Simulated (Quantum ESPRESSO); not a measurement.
Field gradients of CdHClO from the PAW reconstruction of the field gradient on a scalar-relativistic PBE ground state (a modified build of Quantum ESPRESSO, JTH datasets). The input of pw.x:

```
&CONTROL
  calculation = 'scf'
  prefix = 'x'
  pseudo_dir = './pseudo'
  outdir = './out'
  tprnfor = .true.
/
&SYSTEM
  ibrav = 0
  nat = 8
  ntyp = 4
  ecutwfc = 60
  ecutrho = 240
  occupations = 'fixed'
  nbnd = 30
/
&ELECTRONS
  conv_thr = 1e-11
/
ATOMIC_SPECIES
Cd 112.414 Cd.GGA_PBE-JTH.UPF
H 1.008 H.GGA_PBE-JTH.UPF
Cl 35.450 Cl.GGA_PBE-JTH.UPF
O 15.999 O.GGA_PBE-JTH.UPF
CELL_PARAMETERS angstrom
    3.734940033944     0.000000000000     0.000000000000
   -1.867470016972     3.234552951007     0.000000000000
    0.000000000000     0.000000000000    10.419540000000
ATOMIC_POSITIONS crystal
Cd     0.666667000000     0.333333000000     0.492190000000
Cd     0.333333666667     0.666666333333     0.992190000000
H      0.000000333333    -0.000000333333     0.314581058934
H      0.000000333333    -0.000000333333     0.814581058934
Cl     0.666667000000     0.333333000000     0.155740000000
Cl     0.333333666667     0.666666333333     0.655740000000
O      0.000000333333    -0.000000333333     0.413240000000
O      0.000000333333    -0.000000333333     0.913240000000
K_POINTS automatic
7 7 3 0 0 0
```
The cell was made here from a computed Materials Project entry: H3 and its equivalents moved by 0.04 Å along (0.00, 0.00, -1.00), space group kept. The parent is CdHClO in P6₃mc; whether this form has been observed was not checked. Stability against distortions was not tested.

Vzz is the sum of three terms, each taken along its main axis: the smooth valence density, the ions (nucleus and frozen core) with the augmentation charges of all other spheres, and the all-electron minus smooth density in the atom's own sphere. The split hangs on the datasets.  Cores are frozen. Against all-electron runs on small test molecules, this scheme's |Vzz| missed by −3 to +1 % on H, −3 to −9 % on Cl, −2 to +6 % on O. Cd had no test against all-electron runs.

```csv
site,smooth valence density,ions and other spheres,own sphere,Vzz (a.u.)
"Cd (atoms 1, 2)",0.117,-0.138,?,?
"H (atoms 3, 4)",-1.262,1.550,?,?
"Cl (atoms 5, 6)",-0.034,0.049,?,?
"O (atoms 7, 8)",0.093,0.145,?,?
```

**Question.** Complete the blanks.

**Answer.** 
- Cd (atoms 1, 2), own sphere: 0.650
- Cd (atoms 1, 2), Vzz (a.u.): 0.630
- H (atoms 3, 4), own sphere: -0.003
- H (atoms 3, 4), Vzz (a.u.): 0.285
- Cl (atoms 5, 6), own sphere: 0.186
- Cl (atoms 5, 6), Vzz (a.u.): 0.201
- O (atoms 7, 8), own sphere: 0.778
- O (atoms 7, 8), Vzz (a.u.): 1.016
